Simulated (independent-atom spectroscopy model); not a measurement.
Model calculation of the refractive index n = 1 − δ + i β from Henke atomic scattering factors, independent atoms; the tables cover 30 eV to 30 keV.

The intended calculation: Sr₂La₄Mg₂RuO₁₂, density 6.112 g/cm³, photon energy 929.7 eV.

Q: The run returned δ = 8.704e-05 and β = 4.744e-05. What was wrong with the input?

A: The density was typed ten times too small, and δ and β scale with it. The sound input gives δ = 8.704e-04 and β = 4.744e-04. The typed input was:

```yaml
formula: Sr2La4Mg2RuO12
density: 0.6112   # g/cm3
photon_energy: 929.7   # eV
```
